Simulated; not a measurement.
## How settings move the G0W0 gap of Mg₂TeS (ordering on rocksalt)

An ordered 4-atom cell of Mg₂TeS on the rocksalt lattice (R-3m), relaxed with r2SCAN; one-shot G0W0 without spin-orbit coupling. No spin polarisation and no zero-point or thermal motion; the cell was built from a prototype and may be hypothetical.

```
CELL_PARAMETERS angstrom
1.97411 1.13975 6.46765
-1.97411 1.13975 6.46765
0.00000 -2.27951 6.46765
ATOMIC_POSITIONS crystal
S 0.00000 0.00000 0.00000
Te 0.50000 0.50000 0.50000
Mg 0.25865 0.25865 0.25865
Mg 0.74135 0.74135 0.74135
```

Gaps are read over the mesh points alone. G0W0 values are finite-basis, finite-mesh values.
```tsv
start	potentials	frequency model	mesh	empty bands	screening cutoff (eV)	Kohn-Sham gap (eV)	G0W0 gap (eV)	rough cost
PBE	PAW	contour deformation	4×4×4	141	80	0.37	1.21	2.3 core-minutes
PBE	PAW	contour deformation	4×4×4	328	140	0.37	1.34	9 core-minutes
HSE06	PAW	contour deformation	4×4×4	328	140	1.08	1.69	17 core-minutes
LDA	PAW	contour deformation	4×4×4	328	140	0.24	1.23	9 core-minutes
r2SCAN	PAW	contour deformation	4×4×4	328	140	0.92	1.65	12 core-minutes
PBE	PAW	Godby-Needs pole	4×4×4	328	140	0.37	1.30	9 core-minutes
PBE	PAW	contour deformation	6×6×6	141	80	0.39	1.24	21 core-minutes
PBE	norm-conserving	contour deformation	4×4×4	328	140	0.37	1.29	24 core-minutes
```

Over the mesh points the PBE gap of 0.37 eV becomes a quasiparticle gap of 1.34 eV (Γ to F), a change of +0.97 eV. Renormalisation factors Z lie between 0.74 and 0.79.

Raising bands and cutoff together moves the gap by +0.13 eV (80 to 140 eV); the last step is still large, so the basis limit isn't reached. Starting from HSE06 (1.08 eV against PBE's 0.37 eV) gives 1.69 eV, +0.35 eV from G0W0@PBE at the same screening cutoff. Starting from LDA (0.24 eV against PBE's 0.37 eV) gives 1.23 eV, -0.11 eV from G0W0@PBE at the same screening cutoff. Starting from r2SCAN (0.92 eV against PBE's 0.37 eV) gives 1.65 eV, +0.31 eV from G0W0@PBE at the same screening cutoff. The Godby-Needs plasmon pole differs from contour deformation by -0.04 eV. A 6×6×6 mesh in place of 4×4×4 changes the opening over PBE by +0.01 eV (the gap on the mesh by +0.03 eV). Norm-conserving potentials (wave cutoff 1143 eV against 420 eV) shift the quasiparticle gap by -0.05 eV and the PBE gap by 0.00 eV. r2SCAN runs take a wave cutoff of 500 eV.

Hardware used for the timed runs behind this: 2 threads of Arm Neoverse V1. The hosts were shared, and the program was a development build.
